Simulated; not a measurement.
Ti2Cu (MoSi2 or CaC2 type), relaxed with PBE (plane waves, PAW): a = 2.9386 Å, b = 2.9386 Å, c = 10.7514 Å, α = 90.00°, β = 90.00°, γ = 90.00°.

```
Item            Value
--------------  -----
ΔH_f (eV/atom)  -0.12
```

The same phase is relaxed and computed with PBEsol in the same code. What are the cell and these values now?

a = b = 2.899 Å, c = 10.591 Å, α = β = γ = 90.00°.

ΔH_f (eV/atom): -0.12

Standing as an ambient phase not checked: Ti2Cu, MoSi2 or CaC2 type. All cells were relaxed under the symmetry of their starts (and spin orders); stability against distortions was not tested throughout. Rows with no word on spin ran without spin polarisation.

Potentials: the later of the program's two PAW sets.

The program is a plane-wave DFT code.

Formation energies count from the lowest solids of the elements computed at the same level, not from gases.
